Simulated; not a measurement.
RbHoS$_{2}$:
```yaml
crystal:
  lattice:
    - [2.00683, 1.15865, 7.53164]
    - [-2.00683, 1.15865, 7.53164]
    - [0.00000, -2.31729, 7.53164]
  atoms:
    - { symbol: Ho, position: [0.50000, 0.50000, 0.50000], spin: 3.8 }
    - { symbol: S, position: [0.23059, 0.23059, 0.23059], spin: 0.1 }
    - { symbol: S, position: [0.76941, 0.76941, 0.76941], spin: 0.1 }
    - { symbol: Rb, position: [0.00000, 0.00000, 0.00000] }
```

Relaxed with PBEsol. Special points in fractions of this cell's reciprocal vectors: Γ (0.000, 0.000, 0.000); T (0.500, 0.500, 0.500); H2 (0.818, 0.182, 0.500); H0 (0.500, -0.182, 0.182); L (0.500, 0.000, 0.000); S0 (0.341, -0.341, 0.000); S2 (0.659, 0.000, 0.341); F (0.500, 0.000, 0.500).

Task: List the band energies nearest the valence-band maximum at these points for the unnamed program at the PBEsol level (PAW).

Result: In eV from the valence-band maximum; about four levels below and three above (degenerate sets whole), none deeper than 8.9 eV; points with the same levels are listed once.

```
k                             below                above
----  -----------------------------  -------------------
Γ ↑     -1.82 -1.82 -0.25 0.00 0.00       3.21 3.67 3.67
T ↑   -1.77 -1.77 -1.08 -0.11 -0.11       3.75 3.75 3.83
H2 ↑        -2.06 -1.30 -1.29 -1.21       3.72 4.55 4.88
L ↑         -1.53 -1.41 -1.12 -0.82       2.73 4.20 5.35
S0 ↑        -2.08 -1.32 -1.31 -1.19       3.75 4.69 4.75
F ↑         -1.73 -1.64 -0.69 -0.68       2.17 4.90 5.61
Γ ↓   -0.52 -0.52 -0.19 -0.19 -0.12  0.91 1.03 1.09 1.09
T ↓   -0.59 -0.59 -0.19 -0.19 -0.12  0.83 0.91 1.04 1.04
H2 ↓        -1.19 -0.16 -0.13 -0.12       0.56 0.56 0.60
L ↓         -1.07 -0.21 -0.09 -0.05       0.55 0.63 0.71
S0 ↓        -1.18 -0.16 -0.13 -0.12       0.56 0.56 0.60
F ↓         -0.97 -0.21 -0.03 -0.03       0.55 0.69 0.73
```

Space group R-3m. The workflow started from an entry of the Crystallography Open Database (COD, 293 K). Whether it is the stable phase at ambient conditions was not checked. Symmetry was held in the PBEsol relaxation; its stability against distortions is not shown here. Magnetic state: ferromagnetic, the only order run, not a proven ground state. The cell computed holds one magnetic atom, so no antiferromagnetic order was within reach. The 4f shell is in the valence, and the state reached may lie above the lowest one. No Hubbard U is applied. Scalar-relativistic: spin–orbit coupling is off unless named, which matters more the heavier the elements.

Potentials: the later of the program's two PAW sets.
